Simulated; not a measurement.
NbRu (rock salt), relaxed and computed with several functionals (plane waves, PAW).

```tsv
functional	a (Å)	ΔH_f (eV/atom)	B₀ by P(V) fit (GPa)
r²SCAN	5.164	0.34	200
PBEsol	5.134	0.43	206
PBE	5.195	0.37	188
```

Typed or built starts, not in the databases checked: NbRu, rock salt. Unstable at this level: NbRu, rock salt with r²SCAN; NbRu, rock salt with PBEsol. All cells were relaxed under the symmetry of their starts (and spin orders); stability against distortions was not tested throughout. Rows with no word on spin ran without spin polarisation. Scalar-relativistic: spin–orbit coupling is off unless named, which matters more the heavier the elements.

Potentials: the earlier of the program's two PAW sets. The files were generated under PBE; for other functionals the program regenerates the frozen cores, and for LDA and PBEsol the local potential too.

The program is a plane-wave DFT code.

Formation energies count from the lowest solids of the elements computed at the same level, not from gases.
